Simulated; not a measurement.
Ge2Mo:
```
CELL_PARAMETERS angstrom
     -1.66835     1.66835     4.14265
      1.66835    -1.66835     4.14265
      1.66835     1.66835    -4.14265
ATOMIC_POSITIONS crystal
  Ge 0.66174 0.66174 0.00000
  Ge 0.33826 0.33826 0.00000
  Mo 0.00000 0.00000 0.00000
```

Relaxed with PBE. Special points in fractions of this cell's reciprocal vectors: Γ (0.000, 0.000, 0.000); X (0.000, 0.000, 0.500); P (0.250, 0.250, 0.250); N (0.000, 0.500, 0.000); M (0.500, 0.500, -0.500); S (0.291, 0.709, -0.291); S0 (-0.291, 0.291, 0.291); R (-0.081, 0.081, 0.500); G (0.500, 0.500, -0.081).

### Question
List the band energies nearest the Fermi level at these points for DFT-PBE with PAW potentials.

### Answer
In eV from the Fermi level; about four levels below and three above (degenerate sets whole), none deeper than 8.9 eV; points with the same levels are listed once.

| k | below | above |
|---|---|---|
| Γ | -4.72 -2.51 -2.21 -2.21 | 0.41 2.74 3.47 |
| X | -5.10 -3.84 -2.61 -1.02 | 1.85 1.98 3.00 |
| P | -2.60 -1.82 -1.82 -0.19 | 1.85 3.83 4.26 4.26 |
| N | -4.25 -2.17 -2.08 -0.11 | 1.79 2.66 3.53 |
| M | -0.49 -0.49 -0.31 -0.31 | 0.44 2.82 4.16 |
| S | -2.31 -2.14 -2.09 -0.06 | 1.35 3.29 3.60 |
| R | -4.01 -3.87 -2.50 -1.54 | 1.57 1.83 1.87 |

Space group I4/mmm (MoSi2 or CaC2 type). The first step of the workflow began from a Materials Project structure, measured or hypothetical; the Crystallography Open Database copy checked does not list it. COD files the formula under space group No. 62, so this cell is another polymorph or a model. Whether it is the stable phase at ambient conditions was not checked. The PBE relaxation kept the symmetry of its start; whether a distortion lowers the energy is not shown. The run is not spin-polarised. Spin–orbit coupling is left out wherever it is not named.

Potentials: the later of the program's two PAW sets.
